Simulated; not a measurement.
# Decision note: Acoustic Bragg mirrors: impedance contrast

An acoustic mirror alternates quarter-wave layers of high and low impedance; the larger the ratio, the fewer layers. The reference row is bcc W. Each row is paired with the reference. Frequency 3.5 GHz, 4 pairs, polycrystalline averages.

Methods, by column: density: LDA, relaxed cell; longitudinal speed: LDA, elastic tensor, Hill average.

Started from a generated or typed cell: 6H-SiC, a well-known polytype. Runs started from generated or typed cells of the structure named: bcc W. Whether these are the forms stable at ambient conditions was not checked: LaSi (Pnma, oP8). Spin–orbit coupling is left out unless named.

Model: Z = ρ v_l; layer = v_l/4f; ratio = larger Z over smaller Z; isolation ≈ 20 × 4 × log₁₀(ratio), up to a constant set by the substrate.

bcc W, the reference, has density 19.80 g/cm³, longitudinal speed 5.25 km/s. That gives Z = 19.80 × 5.25 = 103.95 MRayl; quarter wave: 5.25 km/s/(4 × 3.5 GHz) = 375 nm; impedance ratio: larger of 103.95/103.95 and its inverse = 1.000; isolation: 20 × 4 × log₁₀(1.000) = 0 dB.

LaSi (Pnma, oP8) has density 5.73 g/cm³, longitudinal speed 4.78 km/s. That gives Z = 5.73 × 4.78 = 27.39 MRayl; quarter wave: 4.78 km/s/(4 × 3.5 GHz) = 341 nm; impedance ratio: larger of 27.39/103.95 and its inverse = 3.795; isolation: 20 × 4 × log₁₀(3.795) = 46 dB.

α-cristobalite SiO2 has density 2.37 g/cm³, longitudinal speed 5.12 km/s. That gives Z = 2.37 × 5.12 = 12.13 MRayl; quarter wave: 5.12 km/s/(4 × 3.5 GHz) = 366 nm; impedance ratio: larger of 12.13/103.95 and its inverse = 8.570; isolation: 20 × 4 × log₁₀(8.570) = 75 dB.

Ti3SiC2 (P6₃/mmc) has density 4.72 g/cm³, longitudinal speed 9.39 km/s. By the same steps, impedance 44.32 MRayl, quarter wave 671 nm, impedance ratio 2.345, isolation 30 dB.

6H-SiC has density 3.28 g/cm³, longitudinal speed 12.18 km/s. By the same steps, impedance 39.95 MRayl, quarter wave 870 nm, impedance ratio 2.602, isolation 33 dB.

Ranking by impedance ratio, highest first: α-cristobalite SiO2 (8.570 ± 0.55), LaSi (Pnma, oP8) (3.795 ± 0.24), 6H-SiC (2.602 ± 0.17), Ti3SiC2 (2.345 ± 0.15). The ± follows from allowances picked for this note (density 4 %, longitudinal speed 5 %), carried to first order and added in quadrature, each row's own inputs moving alone; ≈ joins neighbours closer than their two ± added in quadrature.

Decision: α-cristobalite SiO2 comes first by impedance ratio. This holds for the figure and assumptions above, and the caveats below decide whether it survives in a device.

Sputtered films are textured or amorphous and often softer than the crystals, but silica glass is stiffer than α-cristobalite; shear waves need a mirror of their own. Where several phases of a formula are at hand, those over 0.1 eV/atom above the lowest were not drawn (by r²SCAN where it compared them, else by the largest value; a layered or molecular lowest phase counts only with a dispersion term); other phases could lie lower still. Rows are a sample by related chemistry or structure, familiar materials first, kept where one row at least reaches a ratio of 2.5. Limits of the draw: impedance over 8 MRayl; for moduli and speeds, an anisotropy index under 2.5, no layered crystals; no unfamiliar magnets, and cubic perovskites only if shown or known to be stable. As a rule kept out of such tables: 4f compounds, open-shell compounds run without a Hubbard term, cells found unstable in the tests at hand, cells close to a higher symmetry, and runs set to a pressure or over 12 % in volume from the crystal's fullest run.
